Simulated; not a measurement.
Values for one crystal, relaxed and computed with PBEsol in a plane-wave PAW code; other levels are named.

* **Volume per atom**: 9.69 Å³
* **Electronic character**: metallic (no gap)
* **Density of states at the Fermi level**: 0.18 states/eV per atom (mean over ±0.08 eV)
* **Formation energy from the elements (no fitted shifts)**: -1.38 eV/atom
* **Bulk modulus (Birch–Murnaghan fit)**: 165 GPa
* **Pressure derivative B′**: 3.4

Task: Pick the material that matches.
A. VO2, I4/mmm (V on 8i, O on 8j, O on 8h)
B. LiOsO3, R3c (Li on 6a, Os on 6a, O on 18b)
C. P2W, Cmc2_1 (P on 4a, P on 4a, W on 4a)
D. SiRh, P2_1/c (Si on 4e, Rh on 4e)

Result: B, LiOsO3, R3c (Li on 6a, Os on 6a, O on 18b)

The workflow started from a Materials Project entry (that database holds measured and hypothetical structures alike); the Crystallography Open Database copy checked does not list it. Whether it is the stable phase at ambient conditions was not checked. The PBEsol relaxation kept the symmetry of its start, as lowered by the spin order; its stability against distortions is not shown here. Spin order of the final state: antiferromagnetic, chosen from 5 collinear starts compared on coarse meshes (ties went to the first, and starts can fall back to one state), not a proven ground state. No Hubbard U is applied. The references are the lowest solids computed at this level, not always the standard phases (solids in place of the gases). Spin–orbit coupling is left out wherever it is not named.

Potentials: the earlier of the program's two PAW sets. The files were generated under PBE; for other functionals the program regenerates the frozen cores, and for LDA and PBEsol the local potential too.
